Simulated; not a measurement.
**Is this Sn2F stable against decomposition?**

Computed with DFT PBE, scalar-relativistic, plane waves, PAW. Settings: cutoff 420 eV, Γ-centred meshes spaced at most about 0.3 Å⁻¹, and about 0.25 Å⁻¹ or finer for metals (2π included), Gaussian smearing. No spin polarisation.

Formation energies are uncorrected and refer to the elements' standard structures at the same level (F₂ as a molecule). The references include grey tin.

These are static total energies at zero pressure. Weakly bound directions are ill-defined at this level, which has no dispersion term (Sn2F C2/m).

The competitors are the elements and 4 reference phases of this chemical system (from databases or known types: Sn3F8, SnF2, SnF3, SnF4), relaxed at the same level; other known phases may be missing.

The candidate was reached from: a relaxed cell, shaken at random and relaxed again.

```xyz
6
Lattice="10.3192 -1.6658 0.0000 10.3192 1.6658 0.0000 -0.6640 0.0000 4.5137" Properties=species:S:1:pos:R:3 pbc="T T T"
Sn   17.0013    0.0000    0.5573
Sn   10.6625    0.0000    3.5095
Sn    2.9732    0.0000    3.9564
Sn    9.3119    0.0000    1.0042
F     3.0052    0.0000    1.5602
F    16.9692    0.0000    2.9535
```

Task: Is it stable, and against what?

Result: Not stable. Its formation energy is -0.959 eV/atom. The lowest competing mixture at this composition is this:

```csv
phase,space group,source,share of atoms,ΔE_f (eV/atom)
Sn,-,element,0.5000,0.000
SnF2,P2_12_12_1 (No. 19),COD,0.5000,-2.266
```

The mixture lies at -1.133 eV/atom, and the candidate lies 174 meV/atom above it. The candidate matches no cell in the subsets of the Crystallography Open Database and the Materials Project at hand. It is metastable at best. Whether it is a true minimum wasn't tested by phonons.
